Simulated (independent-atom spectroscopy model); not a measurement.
# X-ray reflectivity of In₂O₃ / Sn / MgO

Model calculation of the specular X-ray reflectivity by Parratt recursion with Névot-Croce roughness and Henke factors; no beam divergence or background; θ is the grazing angle of incidence, not 2θ. Photon energy 6930.3 eV; layers from the top.

| layer | density (g/cm³) | thickness (nm) | roughness of its top (nm) |
| --- | --- | --- | --- |
| In₂O₃ | 6.19 | 27.4 | 0.95 |
| Sn | 7.27 | 4.65 | 0.27 |
| MgO | 3.58 | substrate | 0.38 |

| θ (°) | log₁₀ R |
| --- | --- |
| 0.09 | -0.02 |
| 0.13 | -0.03 |
| 0.17 | -0.05 |
| 0.21 | -0.06 |
| 0.25 | -0.08 |
| 0.29 | -0.10 |
| 0.33 | -0.15 |
| 0.37 | -0.24 |
| 0.41 | -0.63 |
| 0.45 | -0.87 |
| 0.49 | -1.37 |
| 0.53 | -1.54 |
| 0.57 | -1.45 |
| 0.61 | -2.18 |
| 0.65 | -2.13 |
| 0.69 | -1.89 |
| 0.73 | -2.37 |
| 0.77 | -3.06 |
| 0.81 | -2.39 |
| 0.85 | -2.50 |
| 0.89 | -3.34 |
| 0.93 | -3.17 |
| 0.97 | -2.84 |
| 1.01 | -3.17 |
| 1.05 | -4.04 |
| 1.09 | -3.40 |
| 1.13 | -3.35 |
| 1.17 | -4.00 |
| 1.21 | -4.16 |
| 1.25 | -3.63 |
| 1.29 | -3.82 |
| 1.33 | -5.35 |
| 1.37 | -4.18 |
| 1.41 | -3.83 |
| 1.45 | -4.13 |
| 1.49 | -5.26 |
| 1.53 | -4.28 |
| 1.57 | -4.04 |
| 1.61 | -4.33 |
| 1.65 | -4.95 |
| 1.69 | -4.48 |
| 1.73 | -4.31 |
| 1.77 | -4.57 |
| 1.81 | -5.03 |
| 1.85 | -4.79 |
| 1.89 | -4.66 |
| 1.93 | -4.92 |
| 1.97 | -5.36 |
| 2.01 | -5.21 |
| 2.05 | -5.13 |
| 2.09 | -5.43 |
| 2.13 | -5.86 |
| 2.17 | -5.64 |
| 2.21 | -5.61 |
| 2.25 | -5.91 |
| 2.29 | -5.98 |
| 2.33 | -5.72 |
| 2.37 | -5.70 |
| 2.41 | -5.81 |
| 2.45 | -5.74 |

The reflectivity stays below one half from 0.41° on. Away from its ends the grid shows 14 minima deeper than 0.02 in log₁₀ R, and log₁₀ R is -5.7 at 2.45°. Above the critical angle this step would barely resolve the fastest fringes.
